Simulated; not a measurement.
One crystal and one scan (frozen-phonon scan) at two levels, PBE (plane waves to 420 eV, PAW, scalar-relativistic) and LDA (plane waves to 420 eV, PAW, scalar-relativistic), each from its own relaxed cell and on its own mesh.

The crystal is MgTl (CsCl type); a phonon pattern at R = (0.5, 0.5, 0.5) is frozen into a 4-atom cell, Q being the largest atomic displacement.

MgTl was relaxed with its symmetry unable to fall. Spin-orbit coupling is left out, though Tl is heavy. With partly filled bands, energies and forces of such displacements shift with the k mesh and the smearing. Both scans cover Q from -0.180 to 0.180 Å.

| quantity | run 1 | run 2 |
|---|---|---|
| Lattice constant a (Å) | 3.693 | 3.564 |
| Energy at Q = 0.180 Å (meV/cell) | 82 | 91 |

Q: Which run is which level?

A: Run 1 is PBE, run 2 is LDA. PBE gives the higher value for: lattice constant a. PBE gives the lower value for: energy at Q = 0.180 Å. Both give the same space group of the distorted cell: I4/mmm (No. 139), lowered from Pm-3m.

(For displaced atoms, the force is minus the slope of the energy, and its curvature is a force constant, which sets phonon frequencies.)
